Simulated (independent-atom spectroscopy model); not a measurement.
# X-ray reflectivity of Sn / V / GaN

Model calculation of the specular X-ray reflectivity by Parratt recursion with Névot-Croce roughness and Henke factors; no beam divergence or background; θ is the grazing angle of incidence, not 2θ. Photon energy 6930.3 eV; layers from the top.

```csv
layer,density (g/cm³),thickness (nm),roughness of its top (nm)
Sn,6.39,2.74,0.47
V,5.27,5.97,0.91
GaN,6.15,substrate,0.15
```

```tsv
θ (°)	log₁₀ R
0.1	-0.03
0.15	-0.05
0.2	-0.07
0.25	-0.10
0.3	-0.14
0.35	-0.23
0.4	-0.90
0.45	-1.36
0.5	-1.43
0.55	-1.52
0.6	-1.65
0.65	-1.80
0.7	-1.99
0.75	-2.19
0.8	-2.40
0.85	-2.60
0.9	-2.75
0.95	-2.83
1	-2.87
1.05	-2.90
1.1	-2.94
1.15	-3.00
1.2	-3.10
1.25	-3.23
1.3	-3.39
1.35	-3.58
1.4	-3.77
1.45	-3.93
1.5	-4.01
1.55	-4.01
1.6	-3.98
1.65	-3.97
1.7	-3.98
1.75	-4.04
1.8	-4.13
1.85	-4.27
1.9	-4.45
1.95	-4.67
2	-4.87
2.05	-4.98
```

The reflectivity stays below one half from 0.4° on. Away from its ends the grid shows 1 minimum deeper than 0.02 in log₁₀ R, and log₁₀ R is -5.0 at 2.05°.
